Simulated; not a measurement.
Values for one crystal, relaxed and computed with DFT-r²SCAN with PAW potentials; other levels are named.

Volume per atom: 9.79 Å³
Band gap: 2.68 eV (direct)
Hole effective mass with spin–orbit coupling: 1.2 along x, 1.4 along z (mₑ)
Gap with spin–orbit coupling: 2.68 eV
HSE06 gap on the r²SCAN cell: 3.68 eV
Bulk modulus (Birch–Murnaghan fit): 175 GPa
Pressure derivative B′: 4.6

### Question
Which compound is it?
A. InHO2, Pnnm (In on 2a, H on 2c, O on 4g)
B. ZrO2, CdI2 type
C. TeO2, P4_12_12 (Te on 4a, O on 8b)
D. SmOF, R-3m (Sm on 6c, O on 6c, F on 6c)

### Answer
A, InHO2, Pnnm (In on 2a, H on 2c, O on 4g)

The first step of the workflow began from a Materials Project structure, measured or hypothetical; the Crystallography Open Database copy checked does not list it. COD files the formula under space group No. 31, so this cell is another polymorph or a model. Whether it is the stable phase at ambient conditions was not checked. The cell was relaxed with r²SCAN under the symmetry of its start; whether a distortion lowers the energy is not shown. Spin–orbit coupling is left out wherever it is not named.

Potentials: the later of the program's two PAW sets.
